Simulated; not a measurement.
Mn₃Si:
```
CELL_PARAMETERS angstrom
      2.89582     0.00000     0.00000
      0.00000     2.89582     0.00000
      0.00000     0.00000     5.57052
ATOMIC_POSITIONS crystal
  Mn 0.00000 0.00000 0.73229
  Mn 0.00000 0.00000 0.26771
  Mn 0.50000 0.50000 0.00000
  Si 0.50000 0.50000 0.50000
```
The run started spin-polarised and ended ferrimagnetic, with the first two Mn antiparallel to the third.

Relaxed with r²SCAN.

**Question.** Map the electron localisation function on the plane through (0.000, 0.000, 0.732) spanned by u = [0, 0, 1] and v = [1, 1, 0] in lattice vectors, from r²SCAN in a plane-wave PAW code.

**Answer.** x is the fraction of u, y of v (the angle between them is 90°; rows are the nearest grid lines); atoms in the plane: Mn at (0.00, 0.00), Mn at (0.54, 0.00), Mn at (0.27, 0.50), Si at (0.77, 0.50).
```
|99741014410147999741133114799|
|99740014410047999741133114799|
|77520024420025777520133102577|
|44210134431012444210244201244|
|11001222222100111012455421011|
|00011100001110000135666653100|
|21210011110012123456666665432|
|42100134431001245666433466654|
|42001467764100246664100146664|
|42003689986300246652011025664|
|42003689986300246641155114664|
|42003689986300246652011025664|
|42001467764100246664100146664|
|42100134431001245666433466654|
|21210011110012123456666665432|
|00011100001110000135666653100|
|11001222222100111012455421011|
|44210134431012444210244201244|
|77520024420025777520133102577|
|99740014410047999741133114799|
|99741014410147999741133114799|
```
Scale: ten equal steps from 0.126 (start of '0') to 0.905 (end of '9'), in the order '0123456789'; x runs from 0.000 to 1.00, y from 0.000 (bottom) to 1.00 (top).

The density is the valence pseudo-density with augmentation charge, so density and ELF within about 1 Å of a nucleus are not all-electron values.

Space group P4/mmm. The workflow started from a Materials Project entry (that database holds measured and hypothetical structures alike); the Crystallography Open Database copy checked does not list it. COD files the formula under space group No. 225, so this cell is another polymorph or a model. Whether it is the stable phase at ambient conditions was not checked. The cell was relaxed with r²SCAN under the symmetry of its start, as lowered by the spin order; its stability against distortions is not shown here. Spin order of the final state: ferrimagnetic, chosen from 5 collinear starts compared on coarse meshes (ties went to the first, and starts can fall back to one state), not a proven ground state. Other orbital occupations within this spin state were not tried. For itinerant 3d metals, meta-GGAs of the SCAN family and hybrids are commonly reported to give too large moments.

Potentials: the later of the program's two PAW sets.
